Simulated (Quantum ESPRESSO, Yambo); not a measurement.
## G0W0 results for MoSeS

MoSeS is taken in the trigonal space group P-3m1 (No. 164), Pearson symbol hP6. Lattice parameters: a = b = 3.220 Å, c = 12.467 Å, α = β = 90.00°, γ = 120.00°. S on 2d has 3 Mo at 2.406 Å (trigonal pyramidal). Se on 2d has 3 Mo at 2.523 Å (trigonal pyramidal). Mo on 2c is surrounded by 3 S at 2.406 Å and 3 Se at 2.523 Å (trigonal prismatic). (Neighbours: up to the widest gap in distance over summed covalent radii, below 1.35, at either atom; cation-cation contacts left out.)

Cell and atoms were relaxed with PBE+D3(BJ) from Materials Project entry mp-1221404, within its symmetry.

Starting point: PBE (stringent potentials; Quantum ESPRESSO, PseudoDojo norm-conserving, 104 Ry, without SOC). G0W0 in Yambo: 6×6×1 Γ-centred k mesh, bands 21 to 116 and a 6 Ry block in the screening, 116 bands in G with the Bruneval-Gonze terminator, plasmon pole fitted at 27.2 eV.

PBE gap along the band path: 0.55 eV
PBE gap between the mesh's edge points (Γ → (0.167, 0.167, 0)): 0.59 eV
G0W0 gap between the same points: 0.96 eV
PBE smallest direct gap on the mesh (at K): 1.63 eV
G0W0 direct gap at that point: 2.06 eV

| k point | band | E PBE (eV) | E QP (eV) | shift (eV) | Z |
|---|---|---|---|---|---|
| Γ | VB | 0.00 | 0.18 | 0.18 | 0.78 |
| Γ | CB | 1.92 | 2.48 | 0.56 | 0.78 |
| M | VB | -1.26 | -1.20 | 0.06 | 0.79 |
| M | CB | 1.32 | 2.12 | 0.80 | 0.78 |
| (0.167, 0.167, 0) | VB | -1.32 | -1.28 | 0.04 | 0.78 |
| (0.167, 0.167, 0) | CB | 0.59 | 1.14 | 0.55 | 0.79 |
| K | VB | -0.83 | -0.55 | 0.28 | 0.78 |
| K | CB | 0.80 | 1.51 | 0.70 | 0.78 |

Energies count from the PBE valence-band maximum.

Convergence of the G0W0 settings was not tested.

Spin-orbit splittings are left out.

The structure is a Materials Project entry; no match was found in the copy of COD used, and its stability was not checked.
